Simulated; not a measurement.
Clean, relaxed (001) surface of Hf2Cu, space group I4/mmm (No. 139) (top face towards +c; atoms held fixed, by place in the list: 1, 2):

```xyz
5
Lattice="3.1814 0.0000 0.0000 0.0000 3.1814 0.0000 0.0000 0.0000 24.6875" Properties=species:S:1:pos:R:3 pbc="T T T"
Hf    1.5907    1.5907    8.5000
Hf    0.0000    0.0000   10.5940
Cu    1.5907    1.5907   12.3462
Hf    0.0000    0.0000   14.0943
Hf    1.5907    1.5907   16.0947
```

Computed with DFT PBE, scalar-relativistic, plane waves, PAW. Settings: cutoff 420 eV, Γ-centred mesh 9×9×1 on the computed 5-atom cell, Gaussian smearing of 0.10 eV; no spin polarisation. The cell repeats along c with a dipole correction in the vacuum.

O (atom) is adsorbed on the top face, one adsorbate per 10.1 Å², and relaxed from 3 starting sites (fractions of a and b). E_ads counts from the clean slab and the free adsorbate (spin-polarised where it has unpaired electrons); negative means bound. Heights count from the highest slab atom after relaxation. Δφ is the top face's. Δp counts per cell along +c. Bonded neighbours lie within 1.25 times the sum of covalent radii (1.35 for H) and, on that scale, within 12 % of the closest. With the adsorbate the cell is lengthened along c to keep the vacuum.

```tsv
start	ends at	E_ads (eV)	height (Å)	shortest contact	Δφ (eV)	Δp (e·Å)
top (Hf) at (0.50, 0.50)	(0.50, 0.50), 1 bonded neighbour (Hf)	-5.40	1.75	O–Hf 1.75 Å	+5.41	-0.311
bridge (Hf-Hf) at (0.00, 0.50)	(0.00, 0.50), 2 bonded neighbours (Hf)	-7.88	1.11	O–Hf 1.94 Å	+1.98	-0.118
hollow (over Hf) at (0.00, 0.00)	(0.00, 0.00), 5 bonded neighbours (Hf)	-8.39	0.42	O–Hf 2.29 Å	-1.46	+0.085
```

Among the sites tried, the lowest end comes from the hollow (over Hf) at (0.00, 0.00) start; other sites may lie lower.

Each end is the local minimum or symmetric point that its start leads to. The slab is only 7.7 Å thick, so the energies aren't converged with thickness.

For at least one of the starts the bottom face's work function also shifts by over 0.1 eV: the slab is too thin to screen the adsorbate, so the work functions aren't converged with thickness.

Spin polarisation was left out, and a magnetic state may lie lower.

Wall time of the runs, where recorded: PBE cell relaxation (3 atoms), 4.1 min on one thread of Intel Xeon Platinum 8488C (Sapphire Rapids); PBE relaxation (4 runs, 5 to 6 atoms), 2.7 to 7.7 min each on one thread (processor not recorded); PBE single point, 5.6 min on one thread (processor not recorded). Each time covers all that its run computed. Some hosts were shared, so the times are rough. The program was a development build.
